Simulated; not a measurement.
ZnCu:
```
CELL_PARAMETERS angstrom
      2.90756     0.00000     0.00000
      0.00000     2.90756     0.00000
      0.00000     0.00000     2.90756
ATOMIC_POSITIONS crystal
  Zn 0.50000 0.50000 0.50000
  Cu 0.00000 0.00000 0.00000
```

Relaxed with PBEsol.

Problem. Which orbitals make up the states near the Fermi level in PBEsol (plane waves, PAW)?

Solution. Within 0.5 eV of the Fermi level: Cu 4s 18 %, Zn 4s 17 %, Cu 3d 14 %, outside the projected shells 49 %. Projections are on Löwdin-orthogonalised atomic valence shells; empty p or d shells of many metals are not among them.

Problem. Tabulate the density of states.

Solution. States/eV per cell of 2 atoms, in 0.25 eV bins, energy from the Fermi level.

```csv
E (eV),total,Cu 3d,Zn 3d,Zn 4s
-7.85,7.36,0.24,6.71,0.20
-7.60,10.91,0.29,10.40,0.11
-7.35,12.27,0.27,11.88,0.07
-7.10,5.40,0.08,5.11,0.11
-6.85,1.50,0.04,1.23,0.10
-6.60,0.50,0.05,0.19,0.12
-6.35,0.51,0.07,0.14,0.13
-6.10,0.51,0.09,0.11,0.14
-5.85,0.52,0.11,0.10,0.16
-5.60,0.57,0.16,0.09,0.18
-5.35,0.69,0.26,0.09,0.23
-5.10,1.08,0.49,0.14,0.35
-4.85,1.19,0.72,0.11,0.24
-4.60,0.68,0.42,0.05,0.09
-4.35,1.17,0.86,0.05,0.07
-4.10,2.39,1.91,0.09,0.07
-3.85,4.05,3.55,0.14,0.05
-3.60,6.32,5.93,0.19,0.03
-3.35,6.13,5.85,0.09,0.05
-3.10,6.34,6.02,0.10,0.09
-2.85,8.20,7.78,0.18,0.10
-2.60,1.95,1.70,0.03,0.10
-2.35,0.54,0.31,0.01,0.08
-2.10,0.50,0.27,0.01,0.07
-1.85,1.03,0.54,0.01,0.08
-1.60,0.84,0.35,0.01,0.10
-1.35,0.74,0.25,0.01,0.10
-1.10,0.67,0.19,0.01,0.10
-0.85,0.62,0.15,0.01,0.10
-0.60,0.58,0.12,0.01,0.10
-0.35,0.54,0.09,0.01,0.09
-0.10,0.50,0.08,0.01,0.09
0.15,0.47,0.06,0.01,0.08
0.40,0.44,0.05,0.00,0.07
0.65,0.40,0.04,0.00,0.07
0.90,0.38,0.03,0.00,0.06
1.15,0.34,0.02,0.00,0.05
1.40,0.31,0.02,0.00,0.04
1.65,0.28,0.01,0.00,0.04
1.90,0.27,0.01,0.00,0.04
2.15,0.40,0.03,0.00,0.13
2.40,0.56,0.04,0.01,0.18
2.65,0.62,0.04,0.01,0.19
2.90,0.68,0.03,0.01,0.19
3.15,0.73,0.03,0.01,0.18
3.40,0.74,0.02,0.00,0.16
3.65,0.69,0.02,0.00,0.13
3.90,0.67,0.02,0.00,0.11
4.15,0.67,0.01,0.00,0.11
4.40,0.69,0.01,0.00,0.11
4.65,0.69,0.01,0.00,0.10
```

Space group Pm-3m (CsCl type). Symmetry was held in the PBEsol relaxation. The run is not spin-polarised.

Potentials: the earlier of the program's two PAW sets. The files were generated under PBE; for other functionals the program regenerates the frozen cores, and for LDA and PBEsol the local potential too.
